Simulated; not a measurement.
Formation energies in the Ga–S system, lowest calculated structure of each composition. All values below come from PBEsol (plane waves to 420 eV, PAW, scalar-relativistic). Element references, the lowest calculated here: Ga (Cmce), S (Fddd). The GaS here is a hypothetical structure with each Ga bonded to five S and no Ga–Ga bonds. Real GaS, layered and with Ga–Ga pairs, has the same space group but was not calculated.

```tsv
phase	x(S)	space group	E_f (eV/atom)
Ga	0.000	Cmce	0.00
GaS	0.500	P6₃/mmc	-0.36
Ga2S3	0.600	Cc	-0.68
S	1.000	Fddd	0.00
```

Task: Construct the convex hull: which compounds lie on it, and how far above it are the others?

Result: On the hull of these phases: Ga2S3. The hypothetical GaS lies 0.21 eV/atom above it, which says nothing against the stability of real, layered GaS.

This is the hull of the energies calculated here, no anion corrections; phases that were not calculated are missing from it. Values are rounded to 0.01 eV/atom. The compounds carry no spin polarisation.
